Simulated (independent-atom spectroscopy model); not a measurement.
ErSi₂Ni₂: ion backscattering

Material: ErSi₂Ni₂, density 7.629 g/cm³ (from a cell in the Crystallography Open Database). Simulated ion backscattering from a thin film (Rutherford cross sections with L'Ecuyer screening, mean atomic weights, no energy loss or resonances); ideal resolution, and atoms about as light as the ion give no peak.

Conditions: 2.3 MeV ⁴He ions, scattering angle 150°.

```
energy (keV)  assignment  relative intensity  kinematic factor  cross section (b/sr)
        1346          Si                 8.3            0.5852                 0.213
        1782          Ni                34.0            0.7750                 0.872
        2103          Er               100.0            0.9145                  5.14
```
